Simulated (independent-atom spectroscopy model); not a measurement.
**Electron backscattering and penetration of CaNdAlO₄**

Material: CaNdAlO₄, density 5.44 g/cm³ (from a DFT-relaxed cell). Monte Carlo simulation with 6000 electron tracks, free-atom Dirac elastic cross sections and the Joy-Luo stopping power; no straggling, secondaries or channelling.

Beam tilt 70° from the normal.

```
beam (keV)  backscatter coefficient  mean exit energy / beam energy  depth holding 99 % of tracks (nm)  median deposition depth (nm)  radius holding 90 % of exits (nm)
        15                     0.60                            0.81                                890                           210                                560
        20                     0.59                            0.81                               1400                           360                                890
        50                     0.60                            0.83                               6700                          1700                               3900
```

Run: 1.8 s of CPU time on 1 thread of Intel(R) Xeon(R) Processor @ 2.60GHz (shared host), peak memory 0.87 GiB.
